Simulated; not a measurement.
Total density of states per atom from PBEsol (plane waves, PAW), in 0.25 eV bins, energy from the Fermi level:

```
E (eV) | states/eV/atom
    -5.20 |  0.00
    -4.95 |  0.02
    -4.70 |  0.04
    -4.45 | # 0.06
    -4.20 | # 0.07
    -3.95 | # 0.10
    -3.70 | # 0.14
    -3.45 | # 0.17
    -3.20 | ## 0.20
    -2.95 | ## 0.24
    -2.70 | ## 0.29
    -2.45 | ### 0.37
    -2.20 | #### 0.48
    -1.95 | ########## 1.17
    -1.70 | ######## 0.91
    -1.45 | ###### 0.74
    -1.20 | ############## 1.67
    -0.95 | ################ 1.89
    -0.70 | ######################### 2.92
    -0.45 | #################### 2.35
    -0.20 | ############## 1.64
     0.05 | ############## 1.68
     0.30 | ############### 1.72
     0.55 | ############ 1.45
     0.80 | ########## 1.15
     1.05 | ################# 2.07
     1.30 | ############################## 3.55
     1.55 | ################# 1.97
     1.80 | ################## 2.14
     2.05 | ###### 0.69
     2.30 | ########## 1.21
     2.55 | ################ 1.94
     2.80 | ############# 1.50
     3.05 | ###################### 2.59
     3.30 | ######### 1.12
     3.55 | ####### 0.82
     3.80 | ######### 1.06
     4.05 | ########## 1.23
     4.30 | ########## 1.16
     4.55 | ################# 2.03
     4.80 | ######## 0.93
```

Problem. Which compound is it?
A. BP, P6_422 (B on 3c, P on 3d)
B. Co, hcp (Mg type)
C. Ti, diamond
D. Rh, fcc (Cu type)

Solution. C, Ti, diamond. Within 0.5 eV of the Fermi level: Ti 3d 85 %, Ti 4s 9 %. Projections are on Löwdin-orthogonalised atomic valence shells; empty p or d shells of many metals are not among them.

Space group Fd-3m (diamond). The start of the workflow was typed in or built on a structure type; neither database checked (COD, Materials Project) lists it. It is not the phase usual at ambient conditions (space group No. 194). The cell was relaxed with PBEsol under the symmetry of its start. At this level the phase is mechanically unstable. Spin order of the final state: ferromagnetic, chosen from 4 collinear starts compared on coarse meshes (ties went to the first, and starts can fall back to one state), not a proven ground state.

Potentials: the earlier of the program's two PAW sets. The files were generated under PBE; for other functionals the program regenerates the frozen cores, and for LDA and PBEsol the local potential too.
